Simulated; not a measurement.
Ge in space group Fd-3m (No. 227; Ge on 8b, Ge on 32e, Ge on 96g), PBEsol in a plane-wave PAW code. The conduction-band minimum lies at L, with 4 equivalent valleys. Second derivatives d²E/dk² of the lowest band at one valley (eV·Å²), along Cartesian directions:

```csv
direction,d²E/dk²
[100],43.70
[010],43.70
[001],43.70
[110],40.21
[101],47.18
[011],47.18
```

Q: Find the principal effective masses, the density-of-states mass and the conductivity mass.

A: Off-diagonal terms follow from H_xy = H[110] − (H_xx + H_yy)/2, and m*/mₑ = 7.620 eV·Å² over each eigenvalue: 0.16, 0.16, 0.21. One valley's DOS mass (m₁m₂m₃)^(1/3) = 0.18, conductivity mass 3/(Σ 1/mᵢ) = 0.17 mₑ.

Q: What effective density of states Nc follows at 300 K for parabolic valleys?

A: Nc = 2.509e19 × 4 × (0.18)^(3/2) ≈ 7.7e18 cm⁻³.

The first step of the workflow began from a Materials Project structure, measured or hypothetical. Its sites differ from those of the usual phase in this space group: another stacking or structure type. Symmetry was held in the PBEsol relaxation; its stability against distortions is not shown here. Scalar-relativistic: spin–orbit coupling is off unless named, which matters more the heavier the elements.

Potentials: the earlier of the program's two PAW sets. The files were generated under PBE; for other functionals the program regenerates the frozen cores, and for LDA and PBEsol the local potential too.

Edges and masses are those of Kohn–Sham bands, whose gap is no quasiparticle gap.
